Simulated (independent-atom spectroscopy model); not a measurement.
**X-ray reflectivity of WSe₂ / Si₃N₄ / In / InP / MgO**

Calculated: specular X-ray reflectivity by Parratt recursion with Névot-Croce roughness and Henke factors; no beam divergence or background; θ is the grazing angle of incidence, not 2θ. Photon energy 8047.8 eV; layers from the top.

```tsv
layer	density (g/cm³)	thickness (nm)	roughness of its top (nm)
WSe₂	9.17	18.5	0.27
Si₃N₄	2.89	3.86	0.91
In	6.56	39.9	0.1
InP	4.09	5.11	0.7
MgO	3.58	substrate	0.44
```

```tsv
θ (°)	log₁₀ R
0.06	-0.01
0.07	-0.01
0.08	-0.01
0.09	-0.01
0.1	-0.01
0.11	-0.02
0.12	-0.02
0.13	-0.02
0.14	-0.02
0.15	-0.02
0.16	-0.02
0.17	-0.03
0.18	-0.03
0.19	-0.03
0.2	-0.03
0.21	-0.03
0.22	-0.04
0.23	-0.04
0.24	-0.04
0.25	-0.04
0.26	-0.05
0.27	-0.05
0.28	-0.05
0.29	-0.06
0.3	-0.06
0.31	-0.07
0.32	-0.08
0.33	-0.09
0.34	-0.10
0.35	-0.13
0.36	-0.15
0.37	-0.17
0.38	-0.20
0.39	-0.23
0.4	-0.28
0.41	-0.37
0.42	-0.48
0.43	-0.61
0.44	-0.83
0.45	-1.22
```

The reflectivity stays below one half from 0.41° on. Away from its ends the grid shows no minima deeper than 0.02 in log₁₀ R, and log₁₀ R is -1.2 at 0.45°.
